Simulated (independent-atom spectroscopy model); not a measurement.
# RbMgCl₃: photoelectron survey

Material: RbMgCl₃, density 2.775 g/cm³ (from a DFT-relaxed cell). Simulated without chemical shifts from Dirac-Slater cross sections, dipole angular factors and TPP-2M paths; analyser transmission is flat. The TPP-2M gap parameter is set to 0, which shortens the paths if the solid is an insulator. At this photon energy non-dipole terms are ignored and TPP-2M is extrapolated. Listed are full shells bound by more than 14 eV, with kinetic energy above 150 eV and area above 1 % of the strongest (a doublet is listed only if both partners pass the cuts on binding and kinetic energy, and then whole if its stronger partner passes 1 %); Auger lines and the 2s levels of N, O and F are left out, and shallow levels are bands in real solids.

Conditions: photon energy 2984.3 eV, 54.7° between source and analyser.

```tsv
binding energy (eV)	assignment	relative intensity
15.3	Rb 4p3/2	2.5
16.3	Rb 4p1/2	1.4
18.0	Cl 3s	3.6
30.5	Rb 4s	2.1
88.6	Mg 2s	3.2
112.0	Rb 3d5/2	7.1
113.0	Rb 3d3/2	4.9
200.0	Cl 2p3/2	14.5
202.0	Cl 2p1/2	7.5
239.1	Rb 3p3/2	23.5
248.7	Rb 3p1/2	12.5
270.0	Cl 2s	31.6
326.7	Rb 3s	14.3
1303.0	Mg 1s	37.5
1804.0	Rb 2p3/2	100.0
1864.0	Rb 2p1/2	51.1
2065.0	Rb 2s	32.7
2822.0	Cl 1s	67.5
```

Q: How do the shares of the listed intensity compare with the atomic fractions?

A: Rb: 60.4 % of the intensity, 20.0 % of the atoms; Cl: 29.8 % of the intensity, 60.0 % of the atoms; Mg: 9.7 % of the intensity, 20.0 % of the atoms. Subshell cross sections and mean free paths differ from peak to peak.
